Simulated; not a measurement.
Problem. Monolayer Ge (P-4m2 in the vacuum cell, 4 atoms; Ge with 3 neighbours) is relaxed with the unnamed program at the r²SCAN+D4 level (PAW). What in-plane lattice and thickness result?

Solution. a = 5.649 Å; 0.28 Å between the outermost nuclei.

Electronic character: metallic. Work function: 4.77 eV.

The layer was typed in or built on a layer type; whether it exists free-standing was not checked. The r²SCAN+D4 relaxation kept the symmetry of its start; its stability against distortions is not shown here.

Potentials: the later of the program's two PAW sets.
